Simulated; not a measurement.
Input:

Input:
```yaml
crystal:
  lattice:
    - [3.6370786228, 0.0, 0.0]
    - [-1.8185393114, 3.1498024829, 0.0]
    - [0.0, 0.0, 46.0]
  periodic: [true, true, false]
  atoms:
    - { symbol: As, position: [0.3333333333, 0.6666666667, 0.3922068049] }
    - { symbol: Si, position: [0.6666666667, 0.3333333333, 0.4151818986] }
    - { symbol: As, position: [0.6666666667, 0.3333333333, 0.4652032829] }
    - { symbol: Sc, position: [0.0, 0.0, 0.5] }
    - { symbol: As, position: [0.3333333333, 0.6666666667, 0.5347967171] }
    - { symbol: Si, position: [0.3333333333, 0.6666666667, 0.5848181014] }
    - { symbol: As, position: [0.6666666667, 0.3333333333, 0.6077931951] }
kpoints:
  mp_grid: { grid: [18, 18, 1] }
hamiltonian:
  xc: r2scan
  dispersion: d4
  pseudopotentials: { kind: paw }
scf:
  occupations: { method: gaussian, width: 0.05 }
relax:
  f_tol: 0.005
  max_steps: 150
output:
  eigenvalues: true
  stress: true
  write_potential: true
  volumetric_format: []
```

Output (shortened):

```
WARN output.stress: scf.convergence.dr2_threshold = 2.5e-8 eV (the default of a walk held to its f_tol) is looser than the 7e-10 eV advised for a printed …
Relaxation: its limit of steps is 150 (relax.max_steps)
Pseudopotentials: kind: paw
Pseudopotential: As, paw, valence charge 15
Pseudopotential: Si, paw, valence charge 4
Pseudopotential: Sc, paw, valence charge 11
Functional definition: r2SCAN
Crystal: 7 atoms, lattice volume = 526.980 Å³
Basis set: ecut = 500 eV, 13511 PW (Γ), exchange–correlation on 108×108×1440 points (64 copies of the dense FFT grid, shifted against one another)
Bands: 48, of which v1, the nominal top of the filled ones, is band 40 counted from 1 (39 counted from 0)
Symmetry: 12 space group operations
Space group: P-3m1 (ITA 164), of the structure as read, at distance tolerance 8.1e-5 Å
k-points: 37 of 324
PAW frozen core: As, regenerated for the run's functional
PAW frozen core: Si, regenerated for the run's functional
PAW frozen core: Sc, regenerated for the run's functional
Initial wavefunctions: pseudopotential atomic-orbital guess
Eigensolver: davidson
Functional: x = r2scan, c = r2scan; τ floored in thin density (d = 2e-4 eV/Å³)
all-band conjugate gradients solve this SCF's bands
SCF 1 converged in 8 iterations: F = -22880.318946 eV  dr2 = 9.42e-8
  Residual-converged pass: ⟨swp⟩=1.1  Hψ=1926  notcnv=0  max |occ|·‖R‖ = 7.1e-9 eV (tolerance 1.0e-8 eV)  dr2=9.42e-8  dr2_τ=1.74e-9  dr2_onsite=8.57e-9  max |Δocc| = 3.9e-12
relax step   1: F+E_penalty+E_count = -22880.31894600 eV  Δ(F+E_penalty+E_count) = +0.000e0 eV  max|allowed force component| = 2.991e-1 eV/Å  Δτ_max = 0.0000 Å  (8 SCF iters, dr2 threshold 6.25e-7 eV, accepted)
density extrapolation: transplant  |δρ|_rms = 1.856e-2 e/Å³  SAD shift = 1.934e-1 e/Å³
Crystal: 7 atoms, lattice volume = 526.980 Å³
Initial density: handed on by an earlier stage of this run
Initial wavefunctions: those handed on with the density
SCF 2 converged in 6 iterations: F = -22880.321445 eV  dr2 = 5.01e-6
relax step   2: F+E_penalty+E_count = -22880.32144515 eV  Δ(F+E_penalty+E_count) = -2.499e-3 eV  max|allowed force component| = 2.570e-1 eV/Å  Δτ_max = 0.0893 Å  (6 SCF iters, dr2 threshold 5.59e-6 eV, accepted)
density extrapolation: transplant  |δρ|_rms = 1.838e-2 e/Å³  SAD shift = 9.864e-2 e/Å³
Crystal: 7 atoms, lattice volume = 526.980 Å³
SCF 3 converged in 7 iterations: F = -22880.332968 eV  dr2 = 1.42e-7
relax step   3: F+E_penalty+E_count = -22880.33296776 eV  Δ(F+E_penalty+E_count) = -1.152e-2 eV  max|allowed force component| = 3.788e-2 eV/Å  Δτ_max = 0.0420 Å  (7 SCF iters, dr2 threshold 4.13e-6 eV, accepted)
density extrapolation: transplant  |δρ|_rms = 1.844e-2 e/Å³  SAD shift = 3.951e-3 e/Å³
Crystal: 7 atoms, lattice volume = 526.980 Å³
SCF 4 converged in 6 iterations: F = -22880.333017 eV  dr2 = 3.24e-9
relax step   4: F+E_penalty+E_count = -22880.33301679 eV  Δ(F+E_penalty+E_count) = -4.903e-5 eV  max|allowed force component| = 7.516e-3 eV/Å  Δτ_max = 0.0021 Å  (6 SCF iters, accepted)
density extrapolation: transplant  |δρ|_rms = 1.845e-2 e/Å³  SAD shift = 5.425e-3 e/Å³
Crystal: 7 atoms, lattice volume = 526.980 Å³
SCF 5 converged in 7 iterations: F = -22880.333047 eV  dr2 = 2.92e-10
relax step   5: F+E_penalty+E_count = -22880.33304708 eV  Δ(F+E_penalty+E_count) = -3.029e-5 eV  max|allowed force component| = 9.076e-4 eV/Å  Δτ_max = 0.0028 Å  (7 SCF iters, accepted)
Crystal: 7 atoms, lattice volume = 526.980 Å³
SCF 6 converged in 2 iterations: F = -22880.333047 eV  dr2 = 1.04e-9
WARN: The output density's exchange-correlation potential varies sharply where the density is thin …
SCF converged after 2 iterations
Free energy (F): -22880.333047 eV
Harris-Foulkes:  -22880.333047 eV  (|F-HF|=3.57e-10)
Internal energy: -22880.331735 eV  (E = F + TS)
E sigma→0 (E₀):  -22880.332391 eV
Entropy (-TS):   -0.001312 eV (-0.187 meV/atom)
Fermi energy:    -5.230721 eV
--- Per-component energies (eV) ---
  E_band       = -2283.791358
  E_kinetic    = 761.097309
  E_local      = -376155.454119  (includes V_loc(G=0)·N_el)
  E_nonlocal   = -2550.366447
  E_hartree    = 187729.343733
  E_xc         = -503.510667
  E_vxc        = -583.953080  (∫ρ·V_xc dr)
  E_paw        = -9393.104624  (= ΣΔE_a)
  E_vpaw       = 754.770911  (= ΣTr[D̂ρ^β])
  E_aug_tail   = -0.000006  (compensation charges beyond the density's cutoff)
  E_vtau       = 31.436102  (kinetic-family band-sum trace: ∫τ·v_τ [+ j·A + Jᵃ·Aᵃ] dr)
  E_ewald      = 177238.675286
  E_disp       = -0.791211  (pairwise vdW)
  E_core_change = -6.220989  (= ΣΔE_core)
  E_smearing   = -0.001312  (= −TS)
  E_closure    =  0.000000  (closes the sum)
  Σ components = -22880.333047   (vs F -22880.333047, Δ=0.00e0)
--- Forces (eV/Å), atoms counted from 1 ---
  atom   1  As     0.00000000     0.00000000     0.00078991
  atom   2  Si     0.00000000     0.00000000    -0.00089836
  atom   3  As     0.00000000     0.00000000    -0.00016266
  atom   4  Sc     0.00000000     0.00000000     0.00000000
  atom   5  As     0.00000000     0.00000000     0.00016266
  atom   6  Si     0.00000000     0.00000000     0.00089836
  atom   7  As     0.00000000     0.00000000    -0.00078991
  max |Σ_I F_I| component: 1.45e-19 eV/Å
--- 2D stress c σ (N/m, compression-positive) ---
        4.388510       0.000000       0.000000
        0.000000       4.388510       0.000000
        0.000000       0.000000       0.000000
  P = ½ c Tr σ = 4.3885 N/m
  The stress holds the Pulay correction. Without it, at fixed plane waves: P = 4.3588 N/m
  The stress includes an estimate of the error left by incomplete SCF convergence (largest component 0.0000 N/m …
--- Band table (eV; the first three rows and the last of 37) ---
  k-point 0: bands = ["-56.1827", "-41.1695", "-41.1695", "-41.1695", "-41.1695", "-41.1127", "-41.1127", "-41.1127", "-41.1127", "-41.0929", "-41.0929", "-40.7548", "-40.7542", "-40.7359", "-40.7359", "-40.7352", "-40.7352", "-40.7059", "-40.7059", …
  k-point 1: bands = ["-56.1824", "-41.1695", "-41.1695", "-41.1693", "-41.1693", "-41.1127", "-41.1127", "-41.1127", "-41.1127", "-41.0928", "-41.0928", "-40.7548", "-40.7541", "-40.7360", "-40.7360", "-40.7352", "-40.7351", "-40.7059", "-40.7058", …
  k-point 2: bands = ["-56.1814", "-41.1695", "-41.1695", "-41.1688", "-41.1688", "-41.1129", "-41.1129", "-41.1127", "-41.1127", "-41.0926", "-41.0926", "-40.7545", "-40.7539", "-40.7363", "-40.7362", "-40.7352", "-40.7350", "-40.7058", "-40.7056", …
  k-point 36: bands = ["-56.1696", "-41.1675", "-41.1675", "-41.1657", "-41.1657", "-41.1141", "-41.1141", "-41.1141", "-41.1141", "-41.0894", "-41.0894", "-40.7520", "-40.7520", "-40.7374", "-40.7371", "-40.7371", "-40.7350", "-40.7035", "-40.7027", …
  ° read free of the cell's end (the report's vacuum.weakly_bound_levels)
  band table: 48 of 48 bands, residual norms ≤ 1.0e-3 eV
--- Relaxed structure (5 steps of the walk, 5 accepted, 0 SCFs on fresh bases) ---
  F+E_penalty+E_count = -22880.33304708 eV   max|allowed force component| = 9.076e-4 eV/Å
  cell:  # Å, volume = 526.9796 Å³
    - [3.6370786227964667, 0.0, 0.0]
    - [-1.8185393113982333, 3.14980248290306, 0.0]
    - [0.0, 0.0, 46.0]
  atoms:
    - { symbol: As, position: [0.33333333333333337, 0.6666666666666667, 0.39116142868046083] }
    - { symbol: Si, position: [0.6666666666666667, 0.33333333333333337, 0.4146300919739843] }
    - { symbol: As, position: [0.6666666666666667, 0.33333333333333337, 0.46452814099157713] }
    - { symbol: Sc, position: [0.0, 0.0, 0.5000000000000001] }
    - { symbol: As, position: [0.33333333333333337, 0.6666666666666667, 0.535471859008423] }
    - { symbol: Si, position: [0.33333333333333337, 0.6666666666666667, 0.5853699080260159] }
    - { symbol: As, position: [0.6666666666666667, 0.33333333333333337, 0.6088385713195393] }
```

Cost: about 8 core-minutes (a rough figure) on shared cores.

This run is a variant of the relaxed cell: strain -2 % along x, -2 % along y, atoms relaxed.

The layer was typed in or built on a layer type; whether it exists free-standing was not checked. The strained cell keeps its size and symmetry.

Potentials: the later of the program's two PAW sets.

The program is a plane-wave DFT code.
